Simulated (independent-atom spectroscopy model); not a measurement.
## YbGa₂Ni: electron backscattering and penetration

Material: YbGa₂Ni, density 9.064 g/cm³ (from a DFT-relaxed cell). Monte Carlo simulation with 6000 electron tracks, free-atom Dirac elastic cross sections and the Joy-Luo stopping power; no straggling, secondaries or channelling.

Input settings:

```yaml
task: "sem"
elements: ["Yb", "Ga", "Ni"]
counts: [1, 2, 1]
density: 9.064   # g/cm^3
beam_energy: [3, 5, 50]   # keV
tilt: 70   # deg
```

Beam tilt 70° from the normal.

```
beam (keV)  backscatter coefficient  mean exit energy / beam energy  depth holding 99 % of tracks (nm)  median deposition depth (nm)  radius holding 90 % of exits (nm)
         3                     0.59                            0.78                                 50                            11                                 30
         5                     0.62                            0.81                                100                            23                                 61
        50                     0.65                            0.85                               4200                          1100                               2300
```

Run: 1.1 s of CPU time on 1 thread of Intel(R) Xeon(R) Processor @ 2.60GHz (shared host), peak memory 0.87 GiB.
